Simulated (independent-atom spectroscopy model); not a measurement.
# Ion backscattering of La₃ScO₆

Material: La₃ScO₆, density 5.534 g/cm³ (from a DFT-relaxed cell). Simulated ion backscattering from a thin film (Rutherford cross sections with L'Ecuyer screening, mean atomic weights, no energy loss or resonances); ideal resolution, and atoms about as light as the ion give no peak.

Conditions: 2 MeV ⁴He ions, scattering angle 120°.

```
energy (keV)  assignment  relative intensity  kinematic factor  cross section (b/sr)
         927           O                 3.7            0.4635                 0.137
        1530          Sc                 4.5            0.7650                  1.00
        1834          La               100.0            0.9172                  7.40
```
